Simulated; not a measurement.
## ReO3-type PaTe3

Computed with an electronic-structure code (plane waves, PAW, 420 eV cutoff): PBEsol, scalar-relativistic, collinear spin, Γ-centred 6×6×6 mesh, 0.05 eV Gaussian smearing. The datasets are the program's generated set soft_2.

```cif
data_structure
_symmetry_space_group_name_H-M 'Pm-3m'
_symmetry_Int_Tables_number 221
_cell_length_a 5.8214
_cell_length_b 5.8214
_cell_length_c 5.8214
_cell_angle_alpha 90.000
_cell_angle_beta 90.000
_cell_angle_gamma 90.000
_cell_volume 197.28
loop_
_atom_site_label
_atom_site_type_symbol
_atom_site_symmetry_multiplicity
_atom_site_Wyckoff_symbol
_atom_site_fract_x
_atom_site_fract_y
_atom_site_fract_z
_atom_site_occupancy
Pa1 Pa 1 a 0.00000 0.00000 0.00000 1
Te1 Te 3 d 0.50000 0.00000 0.00000 1
```

The start was a prototype's sites filled with these elements, not a measured cell. The ideal cubic cell shuts out tilts of the octahedra, which such structures often take.

Magnetic state: non-magnetic, site spin moments none.

The cell above was scaled in volume, its shape and atoms being fixed by the lattice's symmetry. Energies are counted from the cell above.

| V (Å³/atom) | ΔE (meV/atom) | P from the stress (GPa) |
| --- | --- | --- |
| 47.347 | 11.66 | 1.93 |
| 48.333 | 2.93 | 0.93 |
| 49.319 | 0.00 | 0.04 |
| 50.306 | 2.29 | -0.76 |
| 51.292 | 9.24 | -1.48 |

Do the energies and the pressures agree? Compare −ΔE/ΔV between neighbouring points (1 meV/Å³ = 0.1602 GPa) with the mean of their pressures.

| interval (Å³/atom) | −ΔE/ΔV (GPa) | mean P (GPa) |
| --- | --- | --- |
| 47.35 to 48.33 | 1.4 | 1.4 |
| 48.33 to 49.32 | 0.5 | 0.5 |
| 49.32 to 50.31 | -0.4 | -0.4 |
| 50.31 to 51.29 | -1.1 | -1.1 |
They differ by 0.01 GPa at most.

What do the two routes give for V0, B0 and B0′?

A third-order Birch–Murnaghan fit of the energies: V0 = 49.36 Å³/atom, B0 = 42 GPa, B0′ = 4.5. A polynomial of P in ln V, with B = −dP/d ln V at P = 0: V0 = 49.36 Å³/atom, B0 = 42 GPa, B0′ = 4.6.

B0·V0 = 42.1 GPa × 49.36 Å³ = 12.97 eV/atom sets the scale: near the minimum ΔE ≈ ½ B0 V0 x², with x = V/V0 − 1, and a pressure of 0.4 GPa squeezes the volume by about 1 %. At the ends of the curve: x = −4.1 % predicts 10.8 meV/atom and the run gives 11.7; x = +3.9 % predicts 9.9 meV/atom and the run gives 9.2. The curve is steeper than the parabola on the compressed side and flatter on the expanded side: the bulk modulus rises with pressure.

Spin–orbit coupling, which matters for such heavy elements, is left out. The starting moments died out; a magnetic state reached from other starts isn't excluded. The program warned that the potential is rough where the density is thin (voids or gaps), so long spacings are poorly fixed. The run is a metal.

Cost: 5 of the runs behind this (inputs of 4 atoms) took 14 to 43 s of wall time each (median 16 s), on 4 threads of Arm Neoverse N1. Launch command: `dft run input.yaml --threads 4 --pin off --max-ram 4096MiB --backend cpu --events-out ev --progress --plain --runs-dir out`. The hosts were shared, so the times are rough. The program was a development build.
